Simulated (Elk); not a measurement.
An Elk run on DyEr with settings drawn from a wide range, so not all are converged; totals and levels move with the basis, and no second program has checked them. Method: DFT, AM05, all-electron APW+lo, Dirac cores, scalar-relativistic bands (Elk 11.2.3 with local patches). Elk's input is in atomic units.

Command: `OMP_NUM_THREADS=1 elk` The run took 0.02 s on 1 thread of Arm Neoverse V1, on a shared host, peak memory 0.04 GiB.

```
tasks
  0
  110
  115
  15
  21

xctype
  30

rgkmax
  7.5

gmaxvr
  18

lmaxapw
  9

lmaxo
  5

lmaxi
  4

nrmtscf
  2

nempty
  4

epspot
  1e-06

epsengy
  1e-05

maxscl
  60

swidth
  0.004

stype
  3

lradstp
  4

mixtype
  3

hmaxvr
  6

reducebf
  0.5

spinpol
  .true.

tforce
  .true.

autolinengy
  .true.

spincore
  .true.

sppath
  './'

avec
  6.92067858145 0.00000000000 0.00000000000
  -3.46033929074 5.99348346296 0.00000000000
  0.00000000000 0.00000000000 10.60537564853

atoms
  2
  'Dy.in'
  1
  0.666666666667 0.333333333333 0.500000000000   0.000 0.000 -0.500
  'Er.in'
  1
  0.333333333333 0.666666666667 0.000000000000   0.000 0.000 -0.500

ngridk
  9 9 5

plot1d
  9 30
  0.0000000000 0.0000000000 0.0000000000
  0.5000000000 -0.0000000000 0.0000000000
  0.3333333333 0.3333333333 0.0000000000
  0.0000000000 0.0000000000 0.0000000000
  0.0000000000 0.0000000000 0.5000000000
  0.5000000000 -0.0000000000 0.5000000000
  0.3333333333 0.3333333333 0.5000000000
  0.0000000000 0.0000000000 0.5000000000
  0.5000000000 -0.0000000000 0.5000000000
```

Muffin-tin radii in the species files: Dy 2.80, Er 2.80 bohr.

The cell is the one relaxed in the Materials Project (mp-1225278), not relaxed further here; entries there can be hypothetical. The listed cell was then made from it by scaling, straining or moving an atom.

Q: What does the run give?

A: It refused before any iteration.
```
Error(init0): requested spin-polarised run with spin-unpolarised
 exchange-correlation functional
```
